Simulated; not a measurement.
Relaxed HgSe (zinc blende):

```
CELL_PARAMETERS angstrom
      0.00000     3.09174     3.09174
      3.09174     0.00000     3.09174
      3.09174     3.09174     0.00000
ATOMIC_POSITIONS crystal
  Se 0.25000 0.25000 0.25000
  Hg 0.00000 0.00000 0.00000
```

The numbers are results of r2SCAN (plane waves to 500 eV, PAW, scalar-relativistic), not measurements. k mesh 8×8×8 (Γ-centred), Fermi-Dirac smearing 0.05 eV. With partly filled bands, energies and forces of such displacements shift with the k mesh and the smearing. At this level the bands of HgSe touch or barely overlap. HgSe was relaxed with its symmetry unable to fall. Spin-orbit coupling is left out, though Hg is heavy.

One atom of the cell was then moved (with its periodic images), all else fixed, and the forces (eV/Å) came out as:

```json
[
 {"atom": "Se1", "Fx": "-0.706", "Fy": "0.000", "Fz": "0.000"},
 {"atom": "Hg2", "Fx": "0.706", "Fy": "0.000", "Fz": "0.000"}
]
```

With two atoms only their relative shift counts; take Se1 as fixed.

Question: Which atom was moved, and by which vector (Å)?

Answer: Hg2, by (-0.27, 0.00, 0.00), 0.27 Å in all.

(A displaced cell: forces are minus the slopes of the energy, force constants its curvatures, and phonons follow from these.)
